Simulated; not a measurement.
Input:

Input:
```yaml
crystal:
  lattice:
    - [0.0, 2.614885229, 2.614885229]
    - [2.614885229, 0.0, 2.614885229]
    - [2.614885229, 2.614885229, 0.0]
  atoms:
    - { symbol: Mg, position: [0.5, 0.5, 0.5] }
    - { symbol: S, position: [0.0, 0.0, 0.0] }
kpoints:
  mp_grid: { grid: [9, 9, 9] }
basis: { xc_grid: 2 }
hamiltonian:
  xc: pbe
  pseudopotentials: { kind: paw }
scf:
  occupations: { method: fixed }
checkpoint: { read: static.run }
output: { bader: true, populations: true }
```

Output (shortened):

```
Pseudopotential: Mg, paw, valence charge 10
Pseudopotential: S, paw, valence charge 6
Functional definition: PBE
Crystal: 2 atoms, lattice volume = 35.759 Å³
Basis set: ecut = 420 eV, 725 PW (Γ), exchange–correlation on 50×50×50 points (8 copies of the dense FFT grid, shifted against one another)
Bands: 12, of which v1, the nominal top of the filled ones, is band 8 counted from 1 (7 counted from 0)
Symmetry: 48 space group operations
Space group: Fm-3m (ITA 225), of the structure as read, at distance tolerance 3.3e-5 Å
k-points: 35 of 729
Stability of the state it starts from, as read at its close in the unpolarized treatment …
iter 1 solved again at ethr=6.68e-6 eV; its pass at ethr=3.10e-3 eV (dr2=1.07e-3 eV) is discarded
SCF iter   1: F=—  HF=-2828.748913 eV  |F-HF|=—  |Δ(HF+E_count)|=         —  Δρ=1.68e-6  dr2=4.53e-10  ethr=6.68e-6  ⟨swp⟩=2.0  Hψ=3096  notcnv=0  defer=64
preconditioner: auto → none
SCF iter   2: F=—  HF=-2828.748912 eV  |F-HF|=—  |Δ(HF+E_count)|=   7.50e-7  Δρ=1.13e-6  dr2=3.15e-10  ethr=2.83e-12  ⟨swp⟩=6.8  Hψ=2104  notcnv=0
SCF iter   3: F=-2828.748912 eV  HF=-2828.748912 eV  |F-HF|=5.41e-11  |Δ(HF+E_count)|=  1.05e-10  Δρ=6.47e-7  dr2=7.51e-11  ethr=1.97e-12  ⟨swp⟩=1.0  Hψ=1255  notcnv=0
SCF 1 converged in 3 iterations: F = -2828.748912 eV  dr2 = 7.51e-11
SCF converged after 3 iterations
Free energy (F): -2828.748912 eV
Harris-Foulkes:  -2828.748912 eV  (|F-HF|=5.41e-11)
Internal energy: -2828.748912 eV  (E = F + TS)
E sigma→0 (E₀):  -2828.748912 eV
Fermi energy:    6.214224 eV
--- Per-component energies (eV) ---
  E_band       = -334.534300
  E_kinetic    = 184.897136
  E_local      = -1673.506162  (includes V_loc(G=0)·N_el)
  E_nonlocal   = 123.390461
  E_hartree    = 595.618559
  E_xc         = -127.570818
  E_vxc        = -126.803375  (∫ρ·V_xc dr)
  E_paw        = -893.120952  (= ΣΔE_a)
  E_vpaw       = -33.749237  (= ΣTr[D̂ρ^β])
  E_aug_tail   = -0.000001  (compensation charges beyond the density's cutoff)
  E_ewald      = -1038.457135
  E_smearing   =  0.000000  (= −TS)
  E_closure    =  0.000000  (closes the sum)
  Σ components = -2828.748912   (vs F -2828.748912, Δ=0.00e0)
  [band-id]    e_kinetic+e_local+e_nonlocal+2·e_hartree+e_vxc+e_vpaw+e_augmentation_tail = -334.534060   (vs E_band -334.534300, Δ=2.40e-4)
--- Band table (eV; the first three rows and the last of 35) ---
  k-point 0: bands = ["-68.5379", "-35.2895", "-35.2895", "-35.2895", "-6.3660", "6.2142", "6.2142", "6.2142", "9.8177", "14.1399", "14.1399", "14.1399"]
  k-point 1: bands = ["-68.5378", "-35.2902", "-35.2896", "-35.2896", "-6.2483", "5.3587", "6.1356", "6.1356", "10.5020", "13.8510", "14.3482", "14.3482"]
  k-point 2: bands = ["-68.5377", "-35.2920", "-35.2898", "-35.2898", "-5.9225", "3.8271", "5.9525", "5.9525", "11.1173", "14.1439", "14.1572", "14.1572"]
  k-point 34: bands = ["-68.5375", "-35.2937", "-35.2930", "-35.2916", "-4.7303", "2.7470", "3.3083", "4.1472", "11.3401", "13.5649", "13.8536", "15.2618"]
--- Löwdin populations: 2 sites ---
  site symbol       q [e]
     0     Mg      8.5566
     1      S      7.2964
  spilling = 0.009187 (of n_electrons = 16.000000)
--- Bader charges: 2 sites ---
  site symbol  charge [e]  shift [e]
     0     Mg      1.6703     0.0007
     1      S     -1.6703     0.0007
  shift: an alarm, by how much a part of what the PAW files miss would move the charge. Where it is large, compare
  with a run on PAW files of another source; a small one proves nothing
  estimated error of the sums over rays = 1.9e-4 e
```

Cost: very roughly 11 core-seconds on shared cores.

Symmetry was held in the PBE relaxation; phonons on a q-mesh show no instability. The volume moved by -28 % from the start of the relaxation.

Potentials: the later of the program's two PAW sets.

The program is a plane-wave DFT code.
